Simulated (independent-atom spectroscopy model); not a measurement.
Li₄MgNi₃O₈: X-ray fluorescence

Material: Li₄MgNi₃O₈, density 4.268 g/cm³ (from a DFT-relaxed cell). Calculated with the Sherman equation for a thick sample under monochromatic light: primary fluorescence only, ideal detector. Only a fixed set of main lines is modelled (Kα, Kβ; from Sc Lℓ, Lη, Lα, Lβ1-4,6,15, Lγ1-3; from Gd Mα and Mβ, which are rough), and Siegbahn partners within 80 eV are merged at their weighted mean. Lines under 1 keV or 0.3 % are left out.

Conditions: 12 keV photons, incidence 60°, take-off 40° from the surface.

```csv
energy (keV),assignment,relative intensity,depth (μm)
7.472,"Ni Kα1,2",100.0,17
8.265,"Ni Kβ1,3",15.2,19
```

The depth is the 1/e sampling depth of each line in this geometry.

No peak is listed for Li, Mg, O: its lines are not excited, lie outside the range or fall under the cut.
